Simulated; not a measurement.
Method: PBEsol, scalar-relativistic; no spin polarisation; PAW, 600 eV, 8×8×8 k-mesh, Gaussian smearing of 0.05 eV; PAW files: the program's generated set soft_2.

A crystal of composition XGe, relaxed at this level of theory, gives this pattern between 10° and 80°.

Cu Kα1 powder pattern (kinematic, no thermal factors).
2θ (°) (relative intensity): 21.76 (27), 30.97 (100), 38.17 (9), 44.37 (19), 49.94 (13), 55.09 (41), 64.55 (13), 68.99 (7), 73.31 (18), 77.53 (4)

Task: Which lattice and cell does the pattern come from?

Result: Cubic, space group Pm-3m (No. 221), a = 4.080 Å, b = 4.080 Å, c = 4.080 Å, α = 90.00°, β = 90.00°, γ = 90.00°. The line positions fix the lattice at most, not the space group, and lines under 1 % of the strongest aren't listed; this is the group of the computed cell.

A compound XGe has these computed properties.

```
Band gap                                              : zero (metallic)
Density of states at the Fermi level                  : 0.80 states/(eV·atom)
Formation energy from the elements (0 K, uncorrected) : -0.21 eV/atom
Bulk modulus (Birch–Murnaghan)                        : 31 GPa
```

Sites: X on 1a, Ge on 1b.

Task: Which element is X?
A. Ac
B. Fr
C. Th
D. Ra

Result: D. X is Ra, so the compound is RaGe.

The structure was built from a prototype; whether the compound forms in it isn't claimed.

The equation of state has an unusual shape (B0′ outside 2.8 to 7.5), so B0 is less sure. Spin–orbit coupling, which matters for such heavy elements, is left out.

Time and hardware: 5 of the runs behind this (PBEsol single point; inputs of 2 atoms) took 1.4 to 5.6 s of wall time each (median 1.6 s), on 4 threads of Arm Neoverse V2. Launch command: `dft run input.yaml --threads 4 --pin off --max-ram 4096MiB --backend cpu --events-out ev --progress --plain --runs-dir out`. The hosts were shared, so the times are rough. The program was a development build.
